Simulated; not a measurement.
Data:

SiGe:
Space group R-3m, hexagonal axes (No. 166); a = 3.9209 Å, b = 3.9209 Å, c = 19.1753 Å, α = 90.00°, β = 90.00°, γ = 120.00°

```
atom  site  symmetry       x       y       z
----  ----  --------  ------  ------  ------
Si      6c        3m  0.0000  0.0000  0.0611
Ge      6c        3m  0.0000  0.0000  0.4359
```
(The calculation used a cell of 4 atoms; values per cell refer to that cell.)

This is the PBEsol-relaxed structure.

Q: All from the unnamed program at the PBEsol level (PAW), unless another level is named. Give the hole effective mass with spin–orbit coupling.

A: 0.11, 0.11, 0.58 mₑ (principal values).

Q: What about the band gap?

A: 0.33 eV (indirect).

Q: Give the weight of the valence-edge state by species (Voronoi cells).

A: Ge 51 %, Si 49 %.

The start of the workflow was typed in or built on a structure type; neither database checked (COD, Materials Project) lists it. Whether it is the stable phase at ambient conditions was not checked. The cell was relaxed with PBEsol under the symmetry of its start; of distortions, only those at the zone centre were tested. Scalar-relativistic: spin–orbit coupling is off unless named, which matters more the heavier the elements.

Potentials: the earlier of the program's two PAW sets. The files were generated under PBE; for other functionals the program regenerates the frozen cores, and for LDA and PBEsol the local potential too.
